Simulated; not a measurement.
A starting guess for TiSi2:

```yaml
crystal:
  lattice:
    - [-3.42530, 3.42530, 2.75612]
    - [3.42530, -3.42530, 2.75612]
    - [3.42530, 3.42530, -2.75612]
  atoms:
    - { symbol: Si, position: [0.65800, 0.15800, 0.81600] }
    - { symbol: Si, position: [0.84200, 0.65800, 0.50000] }
    - { symbol: Si, position: [0.15800, 0.34200, 0.50000] }
    - { symbol: Si, position: [0.34200, 0.84200, 0.18400] }
    - { symbol: Ti, position: [0.25000, 0.25000, 0.00000] }
    - { symbol: Ti, position: [0.75000, 0.75000, 0.00000] }
```

Task: What pressure and largest force component does plane-wave PAW PBE find here?

Result: -17.4 GPa and 0.30 eV/Å.

Task: Cell and atoms are relaxed under the start's symmetry. What changes?

Result: The volume shrinks by 19.7 % and the energy changes by -504 meV/atom; space group P4/mmm (from I4/mcm). Structure at the end of this first relaxation, on a coarse k-mesh:
```yaml
crystal:
  lattice:
    - [-3.11839, 3.11839, 2.66922]
    - [3.11839, -3.11839, 2.66922]
    - [3.11839, 3.11839, -2.66922]
  atoms:
    - { symbol: Si, position: [0.74998, 0.24998, 0.99996] }
    - { symbol: Si, position: [0.75002, 0.74998, 0.50000] }
    - { symbol: Si, position: [0.24998, 0.25002, 0.50000] }
    - { symbol: Si, position: [0.25002, 0.75002, 0.00004] }
    - { symbol: Ti, position: [0.25000, 0.25000, 0.00000] }
    - { symbol: Ti, position: [0.75000, 0.75000, 0.00000] }
```

A made-up cell: these elements were put on the sites of a structure type; neither database checked (COD, Materials Project) lists it. It is not the phase usual at ambient conditions (space group No. 63, 70). The PBE relaxation kept the symmetry of its start; whether a distortion lowers the energy is not shown. The run is not spin-polarised.

Potentials: the later of the program's two PAW sets.
